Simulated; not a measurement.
BeS:
```cif
data_Be4S4
_chemical_formula_sum 'Be4 S4'
_space_group_name_H-M_alt 'F-43m'
_space_group_IT_number 216
_space_group_name_Hall 'F -4 2 3'
_cell_length_a 4.86834
_cell_length_b 4.86834
_cell_length_c 4.86834
_cell_angle_alpha 90.000
_cell_angle_beta 90.000
_cell_angle_gamma 90.000
loop_
_atom_site_label
_atom_site_type_symbol
_atom_site_symmetry_multiplicity
_atom_site_Wyckoff_symbol
_atom_site_fract_x
_atom_site_fract_y
_atom_site_fract_z
_atom_site_occupancy
Be1 Be 4 a 0.00000 0.00000 0.00000 1
S1 S 4 d 0.75000 0.75000 0.75000 1
```
(The calculation used a cell of 2 atoms; values per cell refer to that cell.)

Relaxed with r²SCAN.

Q: Decompose the optical modes at the zone centre into irreducible representations, and say which are infrared and Raman allowed.

A: Point group -43m: Γ_opt = T2. Infrared: T2. Raman: T2.

Q: Assign frequencies (DFPT, plane-wave PAW r²SCAN; without the LO–TO term).

A: T2 564 cm⁻¹.

The cell was relaxed with r²SCAN under the symmetry of its start.

Potentials: the earlier of the program's two PAW sets. The files were generated under PBE; for other functionals the program regenerates the frozen cores, and for LDA and PBEsol the local potential too.
